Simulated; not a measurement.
BaZrS₃ in space group Pnma (No. 62; Ba on 4c, Zr on 4b, S on 4c, S on 8d), the unnamed program at the r²SCAN level (PAW), all energies at zero smearing, with the estimated change up to a 700 eV cutoff added, with one set of potentials and settings (totals compare only within such a set). Cell of 20 atoms (4 Ba, 4 Zr, 12 S): -51550.582 eV.

```csv
element,reference phase,E (eV/atom)
Ba,"Im-3m, 1 atoms in the cell",-5964.4614
Zr,"P6_3/mmc, 2 atoms in the cell",-4195.0260
S,"P2/c, 32 atoms in the cell",-905.8156
```

Formation energy per atom, worked out: (-51550.582 − 4×(-5964.4614) − 4×(-4195.0260) − 12×(-905.8156))/20 = -2.142 eV/atom (-207 kJ per mol of atoms), at 0 K, without zero-point energy or fitted corrections.

The cell was relaxed with r²SCAN under the symmetry of its start. No spin polarisation was allowed. The references are the lowest solids computed at this level, not always the standard phases. Spin–orbit coupling is left out wherever it is not named.

Potentials: the later of the program's two PAW sets.
